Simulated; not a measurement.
One stationary structure of Hf. Space group P6₃/mmc (No. 194), hcp (Mg type). Computed with PBEsol (plane waves to 420 eV, PAW, scalar-relativistic).

```xyz
2
Lattice="3.1590 0.0000 0.0000 -1.5795 2.7358 0.0000 0.0000 0.0000 4.9998" Properties=species:S:1:pos:R:3 pbc="T T T"
Hf     0.0000     1.8238     1.2500
Hf     1.5795     0.9119     3.7499
```

```yaml
volume_per_atom: 21.60 Å³
band_gap: no gap (metallic)
Density of states at the Fermi level: about 0.70 states/eV/atom (0.05 eV Fermi–Dirac broadening, 17×17×9 k-mesh)
shortest_distances: Hf–Hf 3.09 Å
k-mesh: 17×17×9
```

No spin polarisation in the result.

The run could not lose the symmetry of its start.

It was reached from a disturbed copy of a P6/mmm (No. 191) cell (AFLOW prototype A_hP1_191_a (A_f, as in Sn)), against which it lies -0.46 eV/atom.
